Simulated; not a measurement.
Input file for the program:

Input:
```yaml
crystal:
  lattice:
    - [6.707366565, 0.0, 0.0]
    - [-3.3536832825, 5.8087498378, 0.0]
    - [0.0, 0.0, 3.4704638678]
  atoms:
    - { symbol: Ge, position: [0.6666666667, 0.3333333333, 0.0] }
    - { symbol: Ge, position: [0.3333333333, 0.6666666667, 0.0] }
    - { symbol: Ge, position: [0.0, 0.0, 0.5] }
    - { symbol: Pd, position: [0.6080998977, 0.0, 0.5] }
    - { symbol: Pd, position: [0.3919001023, 0.3919001023, 0.5] }
    - { symbol: Pd, position: [0.0, 0.6080998977, 0.5] }
    - { symbol: Pd, position: [0.0, 0.2686010401, 0.0] }
    - { symbol: Pd, position: [0.2686010401, 0.0, 0.0] }
    - { symbol: Pd, position: [0.7313989599, 0.7313989599, 0.0] }
kpoints:
  mp_grid: { grid: [7, 7, 12] }
hamiltonian:
  xc: r2scan
  pseudopotentials: { kind: paw }
scf:
  occupations: { method: gaussian, width: 0.05 }
relax:
  f_tol: 0.01
  max_steps: 60
  cell: { stress_tol: 0.015 }
output: { eigenvalues: true }
```

Output (shortened):

```
Pseudopotential: Ge, paw, valence charge 14
Pseudopotential: Pd, paw, valence charge 18
Functional definition: r2SCAN
Crystal: 9 atoms, lattice volume = 135.214 Å³
Basis set: ecut = 500 eV, 3457 PW (Γ), exchange–correlation on 200×200×108 points (64 copies of the dense FFT grid, shifted against one another)
Bands: 90, of which v1, the nominal top of the filled ones, is band 75 counted from 1 (74 counted from 0)
Symmetry: 12 space group operations
Space group: P-62m (ITA 189), of the structure as read, at distance tolerance 5.1e-5 Å
k-points: 56 of 588 (time reversal used)
SCF 1 converged in 9 iterations: F = -54827.919645 eV  dr2 = 3.58e-8
relax step   1: F+E_penalty+E_count = -54827.91964543 eV  Δ(F+E_penalty+E_count) = +0.000e0 eV  max|allowed force component| = 5.309e-3 eV/Å  Δτ_max = 0.0000 Å  P = +0.035 GPa  Ω = 135.214 Å³  (9 SCF iters, dr2 threshold 1.00e-7 eV, accepted)
Crystal: 9 atoms, lattice volume = 135.264 Å³
SCF 2 converged in 6 iterations: F = -54827.919602 eV  dr2 = 7.29e-9
relax step   2: F+E_penalty+E_count = -54827.91960245 eV  Δ(F+E_penalty+E_count) = +4.298e-5 eV  max|allowed force component| = 1.833e-3 eV/Å  Δτ_max = 0.0011 Å  P = -0.024 GPa  Ω = 135.264 Å³  energy of the carried Pulay correction = -6.423e-5 eV  (6 SCF …
Crystal: 9 atoms, lattice volume = 135.261 Å³
SCF 3 converged in 7 iterations: F = -54827.919618 eV  dr2 = 1.41e-9
relax step   3: F+E_penalty+E_count = -54827.91961757 eV  Δ(F+E_penalty+E_count) = -1.512e-5 eV  max|allowed force component| = 1.110e-3 eV/Å  Δτ_max = 0.0005 Å  P = -0.015 GPa  Ω = 135.261 Å³  energy of the carried Pulay correction = -5.745e-5 eV  (7 SCF …
Crystal: 9 atoms, lattice volume = 135.257 Å³
SCF 4 converged in 7 iterations: F = -54827.919632 eV  dr2 = 8.66e-10
relax step   4: F+E_penalty+E_count = -54827.91963218 eV  Δ(F+E_penalty+E_count) = -1.461e-5 eV  max|allowed force component| = 1.011e-3 eV/Å  Δτ_max = 0.0005 Å  P = -0.001 GPa  Ω = 135.257 Å³  energy of the carried Pulay correction = -4.734e-5 eV  (7 SCF …
Crystal: 9 atoms, lattice volume = 135.257 Å³
SCF 5 converged in 5 iterations: F = -54827.919670 eV  dr2 = 6.50e-12
relax step   5: F+E_penalty+E_count = -54827.91966999 eV  Δ(F+E_penalty+E_count) = -3.782e-5 eV  max|allowed force component| = 1.017e-3 eV/Å  Δτ_max = 0.0000 Å  P = -0.001 GPa  Ω = 135.257 Å³  stress off target by 5.69e-3 GPa  SCF on the basis re-selected at …
SCF converged after 5 iterations
Stability not checked: this state was not tested for a lower state beside it, because too few of the mixer's solves of this state at the end of the SCF gave a …
Free energy (F): -54827.919670 eV
Harris-Foulkes:  -54827.919670 eV  (|F-HF|=0.00e0)
Internal energy: -54827.915861 eV  (E = F + TS)
E sigma→0 (E₀):  -54827.917765 eV
Entropy (-TS):   -0.003809 eV (-0.423 meV/atom)
Fermi energy:    17.986858 eV
--- Per-component energies (eV) ---
  E_band       = -1264.896111
  E_kinetic    = 3432.581725
  E_local      = -16973.065836  (includes V_loc(G=0)·N_el)
  E_nonlocal   = 2568.397555
  E_hartree    = 7133.742173
  E_xc         = -1172.768124
  E_vxc        = -1606.333480  (∫ρ·V_xc dr)
  E_paw        = -28739.351790  (= ΣΔE_a)
  E_vpaw       = -3069.544265  (= ΣTr[D̂ρ^β])
  E_aug_tail   = 0.000706  (compensation charges beyond the density's cutoff)
  E_vtau       = 115.583386  (kinetic-family band-sum trace: ∫τ·v_τ [+ j·A + Jᵃ·Aᵃ] dr)
  E_ewald      = -21071.482453
  E_core_change = -5.969817  (= ΣΔE_core)
  E_smearing   = -0.003809  (= −TS)
  E_closure    =  0.000000  (closes the sum)
  Σ components = -54827.919670   (vs F -54827.919670, Δ=0.00e0)
--- Forces (eV/Å), atoms counted from 1 ---
  atom   1  Ge     0.00000000     0.00000000     0.00000000
  atom   2  Ge     0.00000000     0.00000000     0.00000000
  atom   3  Ge     0.00000000     0.00000000     0.00000000
  atom   4  Pd     0.00032912     0.00000000     0.00000000
  atom   5  Pd    -0.00016456    -0.00028502     0.00000000
  atom   6  Pd    -0.00016456     0.00028502     0.00000000
  atom   7  Pd    -0.00050852     0.00088078     0.00000000
  atom   8  Pd     0.00101704     0.00000000     0.00000000
  atom   9  Pd    -0.00050852    -0.00088078     0.00000000
  max |Σ_I F_I| component: 4.95e-17 eV/Å
--- Stress (GPa, compression-positive) ---
       -0.003858       0.000000       0.000000
        0.000000      -0.003858       0.000000
        0.000000       0.000000       0.005685
  P = ⅓ Tr σ = -0.0007 GPa (-0.007 kbar)
--- Band table (eV; the first three rows and the last of 56) ---
  k-point 0: bands = ["-69.2828", "-69.2797", "-69.2797", "-68.8304", "-68.8303", "-68.8303", "-34.3171", "-34.2752", "-34.2752", "-34.2177", "-34.2177", "-34.2083", "-34.1202", "-34.1053", "-34.1053", "-33.7602", "-33.7602", "-33.7505", "-33.7487", …
  k-point 1: bands = ["-69.2828", "-69.2796", "-69.2796", "-68.8304", "-68.8303", "-68.8303", "-34.3166", "-34.2754", "-34.2754", "-34.2176", "-34.2176", "-34.2077", "-34.1206", "-34.1074", "-34.1074", "-33.7605", "-33.7605", "-33.7524", "-33.7479", …
  k-point 2: bands = ["-69.2826", "-69.2795", "-69.2795", "-68.8304", "-68.8302", "-68.8302", "-34.3150", "-34.2760", "-34.2760", "-34.2172", "-34.2172", "-34.2060", "-34.1217", "-34.1129", "-34.1129", "-33.7613", "-33.7613", "-33.7572", "-33.7457", …
  k-point 55: bands = ["-69.2817", "-69.2791", "-69.2791", "-68.8301", "-68.8300", "-68.8297", "-34.3112", "-34.2764", "-34.2751", "-34.2182", "-34.2173", "-34.1982", "-34.1412", "-34.1289", "-34.1262", "-33.7712", "-33.7660", "-33.7654", "-33.7495", …
--- Relaxed structure (4 steps of the walk, 4 accepted, 1 SCFs on fresh bases) ---
  F+E_penalty+E_count = -54827.91966999 eV   max|allowed force component| = 1.017e-3 eV/Å   (the final SCF, on the basis selected at the relaxed cell)
  cell:  # Å, volume = 135.2567 Å³
    - [6.703919772753576, 0.0, 0.0]
    - [-3.351959886376788, 5.805764828137398, 0.0]
    - [0.0, 0.0, 3.4751253766035353]
  atoms:
    - { symbol: Ge, position: [0.6666666666666667, 0.33333333333333326, 0.0] }
    - { symbol: Ge, position: [0.33333333333333326, 0.6666666666666666, 0.0] }
    - { symbol: Ge, position: [0.0, 0.0, 0.49999999999999994] }
    - { symbol: Pd, position: [0.6078543412643136, 0.0, 0.49999999999999994] }
    - { symbol: Pd, position: [0.3921456587356863, 0.3921456587356862, 0.49999999999999994] }
    - { symbol: Pd, position: [0.0, 0.6078543412643136, 0.49999999999999994] }
    - { symbol: Pd, position: [-5.551115123125783e-17, 0.26840306169926514, 0.0] }
    - { symbol: Pd, position: [0.26840306169926526, 0.0, 0.0] }
    - { symbol: Pd, position: [0.7315969383007348, 0.7315969383007347, 0.0] }
```

Cost: very roughly 11 core-minutes on shared cores.

The first step of the workflow began from a Materials Project structure, measured or hypothetical; the Crystallography Open Database copy checked does not list it. Its standing as an ambient phase is unchecked. Symmetry was held in the r²SCAN relaxation; whether a distortion lowers the energy is not shown. The run is not spin-polarised. Scalar-relativistic: spin–orbit coupling is off unless named, which matters more the heavier the elements.

Potentials: the later of the program's two PAW sets.

The program is a plane-wave DFT code.
